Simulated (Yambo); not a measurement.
BiSb monolayer: sweep of GW parameters

G0W0@PBEsol for a free-standing BiSb monolayer (symmetry P3m1, slab cell 14.6 Å high) in Yambo. Reference settings: 6×6×1 Γ-centred k mesh, 162 bands and a 7 Ry block in the screening, 162 bands in G with the Bruneval-Gonze terminator, plasmon pole fitted at 27.2 eV, slab-truncated Coulomb interaction, stochastic integration of W near q = 0. The PBEsol gap Γ → Γ on this mesh is 1.01 eV; G0W0 gaps are taken between the same points.

```csv
change from the reference,G0W0 gap Γ → Γ (eV),shift of the valence edge (eV),rough Yambo cost
reference settings,1.90,-0.84,1
"58 bands in W, 58 bands in G",1.91,-0.60,about 1/3
"102 bands in W, 102 bands in G",1.90,-0.76,within a factor of two
58 bands in G,1.89,-0.75,–
102 bands in G,1.90,-0.82,–
73 bands in W,1.91,-0.72,within a factor of two
no stochastic integration of W,3.16,-1.56,–
2 Ry block,1.74,-0.57,about 1/2
3 Ry block,1.79,-0.65,about 1/2
6 Ry block,1.89,-0.82,within a factor of two
pole fitted at 40 eV,1.91,-0.90,–
3×3×1 mesh,1.59,-0.57,about 1/6
"58 bands in G, no terminator",1.85,-0.34,–
"102 bands in G, no terminator",1.88,-0.59,–
no terminator,1.89,-0.71,–
```

The reference isn't shown to be the converged limit. Costs are rough (shared machines), scaled to the same edge states, and given only for runs that recompute the screening. Without the stochastic integration, the mesh misses the sharp change of W near q = 0 in a layer: the 1.27 eV of that row are a sampling artefact.

Spin-orbit coupling is left out; with 6p states at a band edge it can lower the gap by many tenths of an eV, most of a small gap.

The standard potentials for Bi, Sb keep a d shell in the valence without the s and p states of that shell. In tests on such compounds this moved G0W0 gaps by up to about 0.9 eV, so absolute quasiparticle energies here are unreliable; differences between settings are what counts.

Geometry relaxed with PBEsol; primitive cell a = b = 4.166 Å, c = 14.600 Å, α = β = 90.00°, γ = 120.00°.

This is a model layer cut from the bulk structure; whether it is stable on its own was not checked.

A shift is the quasiparticle energy of the state minus its PBEsol energy.
